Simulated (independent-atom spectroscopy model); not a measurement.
**Angle-resolved photoemission from 0.8 nm TiN on Si**

Calculated: angle-resolved photoelectron peak ratio of a uniform film on a substrate, with effective attenuation lengths from TPP-2M inelastic mean free paths (nominal band gaps) corrected for elastic scattering by the single-scattering albedo, Dirac-Hartree-Slater cross sections, magic-angle geometry in the dipole approximation. Angles are from the surface normal. Film TiN (4.78 g/cm³) on Si (2.33 g/cm³), photon energy 5414.7 eV, peaks Ti 1s (film) and Si 1s (substrate).

Attenuation lengths: 0.848 nm for the film peak in the film, 5.03 nm for the substrate peak in the film and 6.42 nm in the substrate.

The ratio is R = R∞·[1 − exp(−d/(L_f cos θ))]/exp(−d/(L_s cos θ)), with L_f and L_s the first two lengths and R∞ = 0.5810 the ratio of the bulk signals, which holds the third.

| emission angle (°) | film/substrate ratio |
| --- | --- |
| 0 | 0.416 |
| 10 | 0.421 |
| 20 | 0.436 |
| 30 | 0.463 |
| 40 | 0.506 |
| 45 | 0.536 |
| 50 | 0.573 |
| 55 | 0.619 |
